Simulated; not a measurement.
Input:

Input:
```yaml
crystal:
  lattice:
    - [3.9850041764, 0.0, 0.0]
    - [-1.9925020882, 3.4511148509, 0.0]
    - [0.0, 0.0, 7.1647358939]
  atoms:
    - { symbol: Ga, position: [0.0, 0.0, 0.0] }
    - { symbol: Ga, position: [0.0, 0.0, 0.5] }
    - { symbol: Sb, position: [0.3333333333, 0.6666666667, 0.25] }
    - { symbol: Sb, position: [0.6666666667, 0.3333333333, 0.75] }
kpoints:
  mp_grid: { grid: [12, 12, 6] }
basis: { xc_grid: 2 }
hamiltonian:
  xc: pbe
  pseudopotentials: { paw: { folder: ./paw }, kind: paw }
scf:
  occupations: { method: gaussian, width: 0.05 }
relax:
  f_tol: 0.01
  max_steps: 60
  cell: { stress_tol: 0.008 }
output: { eigenvalues: true }
```

Output (shortened):

```
Pseudopotential: Ga, paw, valence charge 13
Pseudopotential: Sb, paw, valence charge 15
Functional definition: PBE
Crystal: 4 atoms, lattice volume = 98.535 Å³
Basis set: ecut = 420 eV, 1943 PW (Γ), exchange–correlation on 54×54×96 points (8 copies of the dense FFT grid, shifted against one another)
Bands: 34, of which v1, the nominal top of the filled ones, is band 28 counted from 1 (27 counted from 0)
Symmetry: 24 space group operations
Space group: P63/mmc (ITA 194), of the structure as read, at distance tolerance 4.6e-5 Å
k-points: 76 of 864
SCF iter   1: F=—  HF=-20535.082040 eV  |F-HF|=—  |Δ(HF+E_count)|=         —  Δρ=2.42e-2  dr2=4.55e-1  ethr=3.10e-3  ⟨swp⟩=6.5  Hψ=10703  notcnv=0  defer=1
preconditioner: auto → Kerker (q_TF=auto, 2.483 Å⁻¹)
SCF iter   2: F=—  HF=-20535.002533 eV  |F-HF|=—  |Δ(HF+E_count)|=   7.95e-2  Δρ=1.42e-2  dr2=1.73e-1  ethr=8.12e-4  ⟨swp⟩=2.0  Hψ=3541  notcnv=0  defer=118
SCF iter   3: F=—  HF=-20534.962375 eV  |F-HF|=—  |Δ(HF+E_count)|=   4.02e-2  Δρ=2.50e-3  dr2=7.39e-3  ethr=3.09e-4  ⟨swp⟩=3.9  Hψ=5079  notcnv=0  defer=118
SCF iter   4: F=—  HF=-20534.960565 eV  |F-HF|=—  |Δ(HF+E_count)|=   1.81e-3  Δρ=1.51e-3  dr2=2.26e-3  ethr=1.32e-5  ⟨swp⟩=2.0  Hψ=4171  notcnv=0  defer=118
SCF iter   5: F=—  HF=-20534.960306 eV  |F-HF|=—  |Δ(HF+E_count)|=   2.60e-4  Δρ=6.53e-4  dr2=6.87e-4  ethr=4.03e-6  ⟨swp⟩=2.0  Hψ=3226  notcnv=0  defer=118
SCF iter   6: F=—  HF=-20534.960394 eV  |F-HF|=—  |Δ(HF+E_count)|=   8.83e-5  Δρ=1.69e-4  dr2=5.54e-5  ethr=1.23e-6  ⟨swp⟩=2.0  Hψ=3032  notcnv=0  defer=118
SCF iter   7: F=—  HF=-20534.960404 eV  |F-HF|=—  |Δ(HF+E_count)|=   9.53e-6  Δρ=4.60e-5  dr2=3.30e-6  ethr=9.90e-8  ⟨swp⟩=2.0  Hψ=3872  notcnv=0  defer=118
SCF iter   8: F=—  HF=-20534.960404 eV  |F-HF|=—  |Δ(HF+E_count)|=   4.92e-7  Δρ=1.41e-5  dr2=1.27e-7  ethr=5.90e-9  ⟨swp⟩=2.0  Hψ=4585  notcnv=0  defer=118
SCF iter   9: F=-20534.960404 eV  HF=-20534.960404 eV  |F-HF|=5.15e-9  |Δ(HF+E_count)|=   1.15e-9  Δρ=3.09e-6  dr2=1.32e-8  ethr=1.79e-10  ⟨swp⟩=9.5  Hψ=11860  notcnv=0
SCF 1 converged in 9 iterations: F = -20534.960404 eV  dr2 = 1.32e-8
relax step   1: F+E_penalty+E_count = -20534.96040410 eV  Δ(F+E_penalty+E_count) = +0.000e0 eV  max|allowed force component| = 2.961e-16 eV/Å  Δτ_max = 0.0000 Å  P = -0.224 GPa  Ω = 98.535 Å³  (9 SCF iters, dr2 threshold 1.00e-7 eV, accepted)
Crystal: 4 atoms, lattice volume = 97.611 Å³
Basis set: ecut = 420 eV, 1921 PW (Γ), exchange–correlation on 54×54×96 points (8 copies of the dense FFT grid, shifted against one another)
iter 1 solved again at ethr=5.82e-7 eV; its pass at ethr=3.10e-3 eV (dr2=3.26e-4 eV) is discarded
SCF iter   1: F=—  HF=-20534.966359 eV  |F-HF|=—  |Δ(HF+E_count)|=         —  Δρ=7.09e-4  dr2=3.26e-4  ethr=5.82e-7  ⟨swp⟩=2.0  Hψ=15234  notcnv=0
preconditioner: auto → Resta (q_TF=auto, 2.487 Å⁻¹)
SCF iter   2: F=—  HF=-20534.966378 eV  |F-HF|=—  |Δ(HF+E_count)|=   1.90e-5  Δρ=4.25e-4  dr2=1.21e-4  ethr=5.82e-7  ⟨swp⟩=1.0  Hψ=2584  notcnv=0
SCF iter   3: F=—  HF=-20534.966406 eV  |F-HF|=—  |Δ(HF+E_count)|=   2.82e-5  Δρ=7.04e-5  dr2=3.45e-6  ethr=2.17e-7  ⟨swp⟩=2.6  Hψ=3862  notcnv=0
SCF iter   4: F=—  HF=-20534.966403 eV  |F-HF|=—  |Δ(HF+E_count)|=   2.99e-6  Δρ=3.28e-5  dr2=1.14e-6  ethr=7.14e-10  ⟨swp⟩=7.9  Hψ=13527  notcnv=0
SCF iter   5: F=-20534.966403 eV  HF=-20534.966403 eV  |F-HF|=2.37e-8  |Δ(HF+E_count)|=   3.54e-9  Δρ=6.67e-6  dr2=4.58e-8  ethr=7.14e-10  ⟨swp⟩=6.0  Hψ=11429  notcnv=0
SCF 2 converged in 5 iterations: F = -20534.966403 eV  dr2 = 4.58e-8
relax step   2: F+E_penalty+E_count = -20534.96640338 eV  Δ(F+E_penalty+E_count) = -5.999e-3 eV  max|allowed force component| = 5.551e-17 eV/Å  Δτ_max = 0.0000 Å  P = +0.164 GPa  Ω = 97.611 Å³  energy of the carried Pulay correction = +1.623e-4 eV  (5 SCF …
Crystal: 4 atoms, lattice volume = 97.947 Å³
iter 1 solved again at ethr=2.00e-8 eV; its pass at ethr=3.10e-3 eV (dr2=1.12e-5 eV) is discarded
SCF iter   1: F=—  HF=-20534.966506 eV  |F-HF|=—  |Δ(HF+E_count)|=         —  Δρ=8.36e-5  dr2=5.86e-6  ethr=2.00e-8  ⟨swp⟩=3.0  Hψ=14600  notcnv=0
preconditioner: auto → Resta (q_TF=auto, 2.486 Å⁻¹)
SCF iter   2: F=—  HF=-20534.966499 eV  |F-HF|=—  |Δ(HF+E_count)|=   6.94e-6  Δρ=4.87e-5  dr2=1.85e-6  ethr=1.05e-8  ⟨swp⟩=1.4  Hψ=2625  notcnv=0
SCF iter   3: F=—  HF=-20534.966500 eV  |F-HF|=—  |Δ(HF+E_count)|=   4.78e-7  Δρ=8.75e-6  dr2=8.70e-8  ethr=3.31e-9  ⟨swp⟩=2.6  Hψ=3550  notcnv=0
SCF iter   4: F=-20534.966500 eV  HF=-20534.966500 eV  |F-HF|=2.20e-8  |Δ(HF+E_count)|=   1.99e-8  Δρ=5.82e-6  dr2=3.01e-8  ethr=1.32e-10  ⟨swp⟩=5.6  Hψ=10765  notcnv=0
SCF 3 converged in 4 iterations: F = -20534.966500 eV  dr2 = 3.01e-8
relax step   3: F+E_penalty+E_count = -20534.96649989 eV  Δ(F+E_penalty+E_count) = -9.651e-5 eV  max|allowed force component| = 1.388e-17 eV/Å  Δτ_max = 0.0000 Å  P = -0.017 GPa  Ω = 97.947 Å³  energy of the carried Pulay correction = +1.028e-4 eV  (4 SCF …
Crystal: 4 atoms, lattice volume = 97.915 Å³
iter 1 solved again at ethr=2.46e-10 eV; its pass at ethr=3.10e-3 eV (dr2=1.38e-7 eV) is discarded
SCF iter   1: F=—  HF=-20534.966515 eV  |F-HF|=—  |Δ(HF+E_count)|=         —  Δρ=1.14e-5  dr2=9.84e-8  ethr=2.46e-10  ⟨swp⟩=3.0  Hψ=14487  notcnv=0
preconditioner: auto → Resta (q_TF=auto, 2.486 Å⁻¹)
SCF iter   2: F=—  HF=-20534.966508 eV  |F-HF|=—  |Δ(HF+E_count)|=   7.19e-6  Δρ=4.60e-6  dr2=1.45e-8  ethr=1.76e-10  ⟨swp⟩=2.0  Hψ=3924  notcnv=0
SCF iter   3: F=—  HF=-20534.966508 eV  |F-HF|=—  |Δ(HF+E_count)|=  3.02e-10  Δρ=2.71e-6  dr2=4.57e-9  ethr=2.59e-11  ⟨swp⟩=2.0  Hψ=3823  notcnv=0
SCF iter   4: F=-20534.966508 eV  HF=-20534.966508 eV  |F-HF|=9.46e-11  |Δ(HF+E_count)|=  4.98e-10  Δρ=4.65e-7  dr2=2.49e-10  ethr=1.72e-12  ⟨swp⟩=3.1  Hψ=10440  notcnv=0
SCF 4 converged in 4 iterations: F = -20534.966508 eV  dr2 = 2.49e-10
relax step   4: F+E_penalty+E_count = -20534.96650764 eV  Δ(F+E_penalty+E_count) = -7.751e-6 eV  max|allowed force component| = 3.689e-16 eV/Å  Δτ_max = 0.0000 Å  P =  0.000 GPa  Ω = 97.915 Å³  energy of the carried Pulay correction = +1.085e-4 eV  (4 SCF …
Crystal: 4 atoms, lattice volume = 97.915 Å³
Basis set: ecut = 420 eV, 1921 PW (Γ), exchange–correlation on 54×54×100 points (8 copies of the dense FFT grid, shifted against one another)
iter 1 solved again at ethr=2.73e-7 eV; its pass at ethr=3.10e-3 eV (dr2=1.53e-4 eV) is discarded
SCF iter   1: F=—  HF=-20534.966252 eV  |F-HF|=—  |Δ(HF+E_count)|=         —  Δρ=1.35e-4  dr2=4.26e-7  ethr=2.73e-7  ⟨swp⟩=3.0  Hψ=17602  notcnv=0
preconditioner: auto → Resta (q_TF=auto, 2.486 Å⁻¹)
SCF iter   2: F=—  HF=-20534.966353 eV  |F-HF|=—  |Δ(HF+E_count)|=   1.01e-4  Δρ=6.87e-5  dr2=1.29e-7  ethr=7.60e-10  ⟨swp⟩=2.1  Hψ=4643  notcnv=0
SCF iter   3: F=—  HF=-20534.966391 eV  |F-HF|=—  |Δ(HF+E_count)|=   3.80e-5  Δρ=5.64e-6  dr2=5.81e-9  ethr=2.30e-10  ⟨swp⟩=2.0  Hψ=3644  notcnv=0
SCF iter   4: F=—  HF=-20534.966391 eV  |F-HF|=—  |Δ(HF+E_count)|=   1.73e-7  Δρ=7.22e-7  dr2=1.54e-10  ethr=1.04e-11  ⟨swp⟩=2.0  Hψ=3935  notcnv=0
SCF iter   5: F=—  HF=-20534.966391 eV  |F-HF|=—  |Δ(HF+E_count)|=   2.61e-9  Δρ=1.65e-7  dr2=1.15e-11  ethr=1.00e-12  ⟨swp⟩=2.9  Hψ=5272  notcnv=0
SCF iter   6: F=—  HF=-20534.966391 eV  |F-HF|=—  |Δ(HF+E_count)|=  5.09e-11  Δρ=8.85e-8  dr2=2.68e-12  ethr=1.00e-12  ⟨swp⟩=5.7  Hψ=10792  notcnv=0
SCF iter   7: F=-20534.966391 eV  HF=-20534.966391 eV  |F-HF|=0.00e0  |Δ(HF+E_count)|=  3.64e-11  Δρ=1.93e-8  dr2=1.25e-13  ethr=1.00e-12  ⟨swp⟩=5.0  Hψ=10566  notcnv=0
SCF 5 converged in 7 iterations: F = -20534.966391 eV  dr2 = 1.25e-13
relax step   5: F+E_penalty+E_count = -20534.96639109 eV  Δ(F+E_penalty+E_count) = +1.166e-4 eV  max|allowed force component| = 3.712e-16 eV/Å  Δτ_max = 0.0000 Å  P =  0.000 GPa  Ω = 97.915 Å³  stress off target by 2.30e-3 GPa  SCF on the basis re-selected at …
basis re-selected at this cell: Δ(F+E_penalty+E_count) = +1.166e-4 eV, ΔP = +0.000 GPa vs the last step
the relaxation is at rest under the 24 symmetry operations that the run kept from its start: a minimum is not shown …
SCF converged after 7 iterations
Free energy (F): -20534.966391 eV
Harris-Foulkes:  -20534.966391 eV  (|F-HF|=0.00e0)
Internal energy: -20534.965371 eV  (E = F + TS)
E sigma→0 (E₀):  -20534.965881 eV
Entropy (-TS):   -0.001020 eV (-0.255 meV/atom)
Fermi energy:    9.686027 eV
--- Per-component energies (eV) ---
  E_band       = -402.754676
  E_kinetic    = 546.315469
  E_local      = -5782.303611  (includes V_loc(G=0)·N_el)
  E_nonlocal   = 586.962142
  E_hartree    = 3025.111709
  E_xc         = -324.041965
  E_vxc        = -292.844480  (∫ρ·V_xc dr)
  E_paw        = -13061.038175  (= ΣΔE_a)
  E_vpaw       = -1511.107406  (= ΣTr[D̂ρ^β])
  E_aug_tail   = -0.000195  (compensation charges beyond the density's cutoff)
  E_ewald      = -5525.970745
  E_smearing   = -0.001020  (= −TS)
  E_closure    = 0.000000  (closes the sum)
  Σ components = -20534.966391   (vs F -20534.966391, Δ=0.00e0)
  [band-id]    e_kinetic+e_local+e_nonlocal+2·e_hartree+e_vxc+e_vpaw+e_augmentation_tail = -402.754663   (vs E_band -402.754676, Δ=1.38e-5)
--- Forces (eV/Å), atoms counted from 1 ---
  atom   1  Ga     0.00000000     0.00000000     0.00000000
  atom   2  Ga     0.00000000     0.00000000     0.00000000
  atom   3  Sb     0.00000000     0.00000000     0.00000000
  atom   4  Sb     0.00000000     0.00000000     0.00000000
  max |Σ_I F_I| component: 5.55e-17 eV/Å
--- Stress (GPa, compression-positive) ---
        0.000842       0.000000       0.000000
        0.000000       0.000842       0.000000
        0.000000       0.000000      -0.002297
  P = ⅓ Tr σ = -0.0002 GPa (-0.002 kbar)
--- Band table (eV; the first three rows and the last of 76) ---
  k-point 0: bands = ["-19.1163", "-19.1163", "-19.1163", "-19.1163", "-19.0999", "-19.0999", "-19.0963", "-19.0963", "-19.0934", "-19.0904", "-5.0596", "-5.0596", "-5.0549", "-5.0378", "-5.0378", "-5.0227", "-5.0227", "-5.0127", "-5.0127", "-5.0044", …
  k-point 1: bands = ["-19.1163", "-19.1163", "-19.1163", "-19.1163", "-19.0997", "-19.0997", "-19.0965", "-19.0965", "-19.0932", "-19.0906", "-5.0581", "-5.0581", "-5.0514", "-5.0391", "-5.0391", "-5.0222", "-5.0222", "-5.0135", "-5.0135", "-5.0077", …
  k-point 2: bands = ["-19.1163", "-19.1163", "-19.1163", "-19.1163", "-19.0990", "-19.0990", "-19.0972", "-19.0972", "-19.0926", "-19.0911", "-5.0539", "-5.0539", "-5.0429", "-5.0429", "-5.0418", "-5.0205", "-5.0205", "-5.0166", "-5.0156", "-5.0156", …
  k-point 75: bands = ["-19.1100", "-19.1100", "-19.1083", "-19.1083", "-19.1023", "-19.1023", "-19.1023", "-19.1023", "-19.0839", "-19.0839", "-5.0787", "-5.0787", "-5.0588", "-5.0588", "-5.0164", "-5.0164", "-5.0136", "-5.0136", "-5.0133", "-5.0133", …
--- Relaxed structure (4 steps of the walk, 4 accepted, 1 SCFs on fresh bases) ---
  F+E_penalty+E_count = -20534.96639109 eV   max|allowed force component| = 3.712e-16 eV/Å   (the final SCF, on the basis selected at the relaxed cell)
  cell:  # Å, volume = 97.9150 Å³
    - [3.9472332076200303, 0.0, 0.0]
    - [-1.9736166038100151, 3.4184042324604818, 2.134955566249577e-19]
    - [0.0, 4.432304758936432e-19, 7.256598828195695]
  atoms:
    - { symbol: Ga, position: [0.0, 0.0, 0.0] }
    - { symbol: Ga, position: [0.0, 0.0, 0.5] }
    - { symbol: Sb, position: [0.33333333333333326, 0.6666666666666666, 0.25] }
    - { symbol: Sb, position: [0.6666666666666667, 0.33333333333333326, 0.7499999999999999] }
```

Cost: about 110 core-seconds (a rough figure) on shared cores.

Space group P6_3/mmc (NiAs type). The start of the workflow was typed in or built on a structure type; neither database checked (COD, Materials Project) lists it. It is not the phase usual at ambient conditions (space group No. 216). Symmetry was held in the PBE relaxation; its stability against distortions is not shown here. Spin–orbit coupling is left out wherever it is not named.

Potentials: the earlier of the program's two PAW sets.

The program is a plane-wave DFT code.
